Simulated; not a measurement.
## SrTa₃: competing structures

Computed with DFT PBE, scalar-relativistic, plane waves, PAW. All cells share a 420 eV cutoff and Γ-centred k meshes spaced at most about 0.3 Å⁻¹ (about 0.25 or finer for metals, 2π included). No spin polarisation.

Formation energies are uncorrected and refer to the elements' standard structures at the same level.

All energies are static (0 K, no zero-point motion). The comparison covers the computed candidates alone. For metals, differences of a few meV/atom aren't resolved. These runs have no spin–orbit coupling, which can matter for Ta.

Invented guesses were relaxed alike, and ends that match in structure were merged. ΔE counts from the first row. Coordination counts all near atoms (those within 1.25 times the shortest distance at each site; a plus sign parts nearer from farther groups). The ends were matched against large subsets of the Crystallography Open Database and the Materials Project, so a missing match doesn't prove that a structure is unreported.

| # | reached from | type and space group | atoms | Å³/atom | coordination | ΔE (meV/atom) | gap on mesh (eV) | in databases |
| --- | --- | --- | --- | --- | --- | --- | --- | --- |
| 1 | Ni3Sn (D0_19) type (P6_3/mmc) | Ni3Sn (D0_19), P6_3/mmc (No. 194) | 8 | 24.7 | Sr 12, Ta 6+4 | 0 | 0.00 | no match |
| 2 | BiF3 (D0_3) type (Fm-3m) | BiF3 (D0_3), Fm-3m (No. 225) | 4 | 21.3 | Sr 8+6, Ta 8+6 | 187 | 0.00 | no match |
| 3 | V3Fe type (Pm-3n) | A15, Pm-3n (No. 223) | 8 | 21.1 | Sr 12, Ta 2+12 | 340 | 0.00 | no match |
| 4 | Cu3Au (L1_2) type (Pm-3m) | Cu3Au (L1_2), Pm-3m (No. 221) | 4 | 21.7 | Sr 12, Ta 12 | 348 | 0.00 | no match |

The lowest: Space group P6_3/mmc (No. 194), hexagonal, a = 6.777 Å, c = 4.972 Å. Around Sr lie 12 Ta at 3.41 Å; Ta has 2 Ta at 2.73 Å, 4 Ta at 2.94 Å and 4 Sr at 3.41 Å. Its energy over the elements is +0.82 eV/atom. The separate elements lie lower, so it is unstable against them. An observed structure of this formula, if there is one, may be missing.

```cif
data_structure
_symmetry_space_group_name_H-M 'P 1'
_symmetry_Int_Tables_number 1
_cell_length_a 6.7765
_cell_length_b 6.7765
_cell_length_c 4.9721
_cell_angle_alpha 90.000
_cell_angle_beta 90.000
_cell_angle_gamma 120.000
_cell_volume 197.74
loop_
_atom_site_label
_atom_site_type_symbol
_atom_site_fract_x
_atom_site_fract_y
_atom_site_fract_z
_atom_site_occupancy
Sr1 Sr 0.33333 0.66667 0.25000 1
Sr2 Sr 0.66667 0.33333 0.75000 1
Ta1 Ta 0.86565 0.73131 0.25000 1
Ta2 Ta 0.13435 0.86565 0.75000 1
Ta3 Ta 0.26869 0.13435 0.25000 1
Ta4 Ta 0.13435 0.26869 0.75000 1
Ta5 Ta 0.86565 0.13435 0.25000 1
Ta6 Ta 0.73131 0.86565 0.75000 1
```

The second: Space group Fm-3m (No. 225), cubic, a = 6.987 Å. Sr has 8 Ta at 3.03 Å and 6 Ta at 3.49 Å; Ta on a site of symmetry m-3m has 8 Ta at 3.03 Å and 6 Sr at 3.49 Å; Ta on a site of symmetry -43m is surrounded by 4 Sr at 3.03 Å, 4 Ta at 3.03 Å and 6 Ta at 3.49 Å. Counting all near atoms, the first has Sr 12, Ta 6+4 and the second has Sr 8+6, Ta 8+6. Cells relaxed within their symmetry can be saddle points. Some candidate types were left out of the draw beforehand, so a known form may be missing.
